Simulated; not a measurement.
One starting cell of Mg$_{2}$Si (a generated cell, Mg2Si placed in the AFLOW prototype AB2_mC6_12_a_i (C34, as in Te2Au)) was relaxed twice with the program (plane waves, PAW, scalar-relativistic): with PBEsol at 420 eV and with PBE at 420 eV. The PBEsol result:

```
CELL_PARAMETERS angstrom
      0.00000     3.16241     3.16241
      3.16241     0.00000     3.16241
      3.16241     3.16241     0.00000
ATOMIC_POSITIONS crystal
  Si 0.00000 0.00000 0.00000
  Mg 0.25000 0.25000 0.25000
  Mg 0.75000 0.75000 0.75000
```

```csv
quantity,PBEsol,PBE
space group,Fm-3m,Fm-3m
volume (Å³/atom),21.08,___
a (Å),6.325,___
"gap (eV, no spin-orbit coupling)",0.12,___
```

Q: Fill in the PBE column.

A: 
- volume (Å³/atom), PBE: 21.48
- a (Å), PBE: 6.364
- gap (eV, no spin-orbit coupling), PBE: 0.22

Both levels end in the same structure; PBE's volume is 1.9 % larger; its gap is 0.10 eV larger. Neither column is exact.

No spin polarisation in the result.

The run could not lose the symmetry of its start; a randomly shaken copy of 6 atoms returns to this structure.

The first start was generated by placing the elements on the sites of a structure type. A measured structure of Mg2Si has the same space group, Fm-3m (No. 225); the sites were not compared with it.

The program is a code for electronic structure.
